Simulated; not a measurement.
An input for a plane-wave PAW code:

```yaml
crystal:
  lattice:
    - [0.0, 3.0454750746, 3.0454750746]
    - [3.0454750746, 0.0, 3.0454750746]
    - [3.0454750746, 3.0454750746, 0.0]
  atoms:
    - { symbol: Ac, position: [0.5, 0.5, 0.5] }
    - { symbol: S, position: [0.0131342398, -0.0131342398, 0.0131342398] }
basis:
  ecutwfc: 600
  ecutrho_ratio: 5
kpoints:
  mp_grid: { grid: [10, 10, 10] }
hamiltonian:
  xc: pbe
scf:
  occupations: { method: gaussian, width: 0.05 }
output:
  forces: true
  stress: true
  eigenvalues: true
```

Launched as:
```sh
dft run input.yaml --threads 2 --pin off --max-ram 3072MiB --backend cpu --events-out ev --progress --plain --runs-dir out
```

The cell came from substitution into a structure type; whether the compound takes it is for experiment to say.

**Question.** About how long does the run take on 2 threads of Arm Neoverse V1 (shared host), and how much memory does it need?

**Answer.** About 11 s, with a peak of 0.56 GiB.

The output:

```
Pseudopotentials: kind: paw
Pseudopotential: Ac, paw, valence charge 21, recommended cutoff 590 eV (normal), Ac.paw
Pseudopotential: S, paw, valence charge 6, recommended cutoff 420 eV (normal), S.paw
Crystal: 2 atoms, lattice volume = 56.493 Å³
Basis set: ecut = 600 eV, 1893 PW (Γ), exchange–correlation on 80×80×80 points (8 copies of the dense FFT grid, shifted against one another)
Bands: 18, of which v1, the nominal top of the filled ones, is band 14 counted from 1 (13 counted from 0)
Symmetry: 8 space group operations
Space group: I4mm (ITA 107), of the structure as read, at distance tolerance 3.8e-5 Å
k-points: 102 of 1000 (time reversal used)
Initial density: superposition of atomic densities (chi_scale 0.1, normalization cell, long waves kept (reshape's long-wave potential 0.00 eV rms))
Initial wavefunctions: pseudopotential atomic-orbital guess
Functional: x = pbe(κ = 0.804, μ = 0.21951), c = pbe(β = 0.06672)
```

```
SCF iter   1: F=—  HF=-16940.864267 eV  |F-HF|=—  |Δ(HF+E_count)|=         —  Δρ=2.59e-2  dr2=5.92e-1
SCF iter   2: F=—  HF=-16940.733234 eV  |F-HF|=—  |Δ(HF+E_count)|=   1.31e-1  Δρ=1.43e-2  dr2=1.88e-1
SCF iter   3: F=—  HF=-16940.671923 eV  |F-HF|=—  |Δ(HF+E_count)|=   6.13e-2  Δρ=3.39e-3  dr2=1.10e-2
SCF iter   4: F=—  HF=-16940.670118 eV  |F-HF|=—  |Δ(HF+E_count)|=   1.80e-3  Δρ=8.75e-4  dr2=6.14e-4
SCF iter   5: F=—  HF=-16940.670223 eV  |F-HF|=—  |Δ(HF+E_count)|=   1.06e-4  Δρ=1.96e-4  dr2=1.91e-5
SCF iter   6: F=—  HF=-16940.670239 eV  |F-HF|=—  |Δ(HF+E_count)|=   1.55e-5  Δρ=4.62e-5  dr2=9.39e-7
SCF iter   7: F=-16940.670240 eV  HF=-16940.670240 eV  |F-HF|=4.42e-8  |Δ(HF+E_count)|=   1.05e-6  Δρ=8.35e-6  dr2=2.63e-8
```

```
SCF 1 converged in 7 iterations: F = -16940.670240 eV  dr2 = 2.63e-8
SCF converged after 7 iterations
Free energy (F): -16940.670240 eV
E sigma→0 (E₀):  -16940.669950 eV
Entropy (-TS):   -0.000580 eV (-0.290 meV/atom)
Fermi energy:    13.434740 eV
--- Forces (eV/Å), atoms counted from 1 ---
  atom   1  Ac     0.00000000     0.46471276     0.00000000
  atom   2  S      0.00000000    -0.46466790     0.00000000
--- Stress (GPa, compression-positive) ---
        0.007207       0.000000       0.000000
        0.000000       0.478543       0.000000
        0.000000       0.000000       0.007207
  P = ⅓ Tr σ = 0.1643 GPa (1.643 kbar)
```

In short (PBE): pressure 0.2 GPa, gap on the mesh zero (metallic), largest force component 0.465 eV/Å.

Scalar-relativistic only: spin–orbit splittings of the heavy atoms' levels are missing. The cell is a metal with an odd number of electrons, and spin polarisation wasn't tried.
